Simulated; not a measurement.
ZnO:
Space group P6₃mc (No. 186); a = 3.2500 Å, b = 3.2500 Å, c = 5.2219 Å, α = 90.00°, β = 90.00°, γ = 120.00°

```csv
atom,site,symmetry,x,y,z
Zn,2b,3m.,0.6667,0.3333,0.0029
O,2b,3m.,0.3333,0.6667,0.1223
```

Relaxed at zero pressure with plane-wave PAW HSE06.

Q: The volume is raised by 9 % and shape and atoms relax at that volume. What pressure results, and how do the axes share the change?

A: -10.4 GPa; a 2.9 %, b 2.9 %, c 3.0 %; the energy rises by 38 meV/atom.

Q: The gap sampled on the k-mesh is 2.51 eV before. And after?

A: 2.31 eV.

Q: Give the new structure.

A: 
Space group P6₃mc (No. 186); a = b = 3.3432 Å, c = 5.3789 Å, α = β = 90.00°, γ = 120.00°

```tsv
atom	site	symmetry	x	y	z
Zn	2b	3m.	0.6667	0.3333	0.0027
O	2b	3m.	0.3333	0.6667	0.1225
```

The phase is kept; no other phase was compared at this pressure.

Space group P6_3mc (wurtzite). Symmetry was held in the HSE06 relaxation.

Potentials: the later of the program's two PAW sets.
